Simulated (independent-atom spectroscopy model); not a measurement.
Simulated survey. Each area is atoms × Dirac-Hartree-Slater cross section × dipole angular factor (unpolarised light) × TPP-2M mean free path, with flat transmission and tabulated elemental binding energies, so there are no chemical shifts. The TPP-2M gap parameter is set to 0, which shortens the paths if the solid is an insulator. Listed are full shells bound by more than 14 eV, with kinetic energy above 150 eV and area above 1 % of the strongest (a doublet is listed only if both partners pass the cuts on binding and kinetic energy, and then whole if its stronger partner passes 1 %); Auger lines and the 2s levels of N, O and F are left out, and shallow levels are bands in real solids. Conditions: photon energy 1486.7 eV, 60° between source and analyser; density 4.838 g/cm³.

Q: Every element of the compound shows at least one peak. Which elements are present, and in what ratio?

```tsv
binding energy (eV)	relative intensity
16.9	13.3
17.7	9.3
47.2	7.0
54.6	26.1
55.5	17.9
73.5	24.3
82.3	3.4
122.9	7.3
160.7	56.2
166.5	29.0
229.6	26.5
443.9	100.0
451.4	68.8
638.7	29.5
649.9	15.1
665.3	58.8
703.2	27.9
769.1	12.9
827.2	18.4
```

In this model the signal per atom, relative to the largest, is 1.00 for the peak at 443.9, 0.589 for the peak at 638.7, 0.281 for the peak at 160.7.

A: MnIn₂Se₄. Assignments: 16.9 In 4d5/2, 17.7 In 4d3/2, 47.2 Mn 3p, 54.6 Se 3d5/2, 55.5 Se 3d3/2, 73.5 In 4p, 82.3 Mn 3s, 122.9 In 4s, 160.7 Se 3p3/2, 166.5 Se 3p1/2, 229.6 Se 3s, 443.9 In 3d5/2, 451.4 In 3d3/2, 638.7 Mn 2p3/2, 649.9 Mn 2p1/2, 665.3 In 3p3/2, 703.2 In 3p1/2, 769.1 Mn 2s, 827.2 In 3s. Intensity over signal per atom gives In 100.0/1.00 ≈ 100, Mn 29.5/0.589 ≈ 50, Se 56.2/0.281 ≈ 200, in the ratio 2 : 1 : 4.
